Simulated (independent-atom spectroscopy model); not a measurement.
## X-ray reflectivity of TiO₂ / Au / In / Ir / Si

Model calculation of the specular X-ray reflectivity by Parratt recursion with Névot-Croce roughness and Henke factors; no beam divergence or background; θ is the grazing angle of incidence, not 2θ. Photon energy 8047.8 eV; layers from the top.

```
layer  density (g/cm³)  thickness (nm)  roughness of its top (nm)
 TiO₂             3.72            14.1                       0.59
   Au            18.44            7.84                       0.98
   In              6.5            36.9                        0.5
   Ir            21.18            2.16                       0.44
   Si             2.33       substrate                       0.72
```

```
θ (°)  log₁₀ R
 0.07    -0.01
 0.09    -0.02
 0.11    -0.02
 0.13    -0.02
 0.15    -0.03
 0.17    -0.03
 0.19    -0.04
 0.21    -0.05
 0.23    -0.06
 0.25    -0.07
 0.27    -0.09
 0.29    -0.12
 0.31    -0.16
 0.33    -0.23
 0.35    -0.33
 0.37    -0.37
 0.39    -0.33
 0.41    -0.26
 0.43    -0.23
 0.45    -0.25
 0.47    -0.26
 0.49    -0.29
 0.51    -0.40
 0.53    -0.54
 0.55    -0.55
 0.57    -0.61
 0.59    -0.81
 0.61    -1.02
 0.63    -0.84
 0.65    -0.84
 0.67    -1.20
 0.69    -1.88
 0.71    -1.47
 0.73    -1.54
 0.75    -2.25
 0.77    -2.08
 0.79    -1.91
 0.81    -2.41
 0.83    -2.54
 0.85    -2.00
```

The reflectivity stays below one half from 0.51° on. Away from its ends the grid shows 5 minima deeper than 0.02 in log₁₀ R, and log₁₀ R is -2.0 at 0.85°. Above the critical angle this step would barely resolve the fastest fringes.
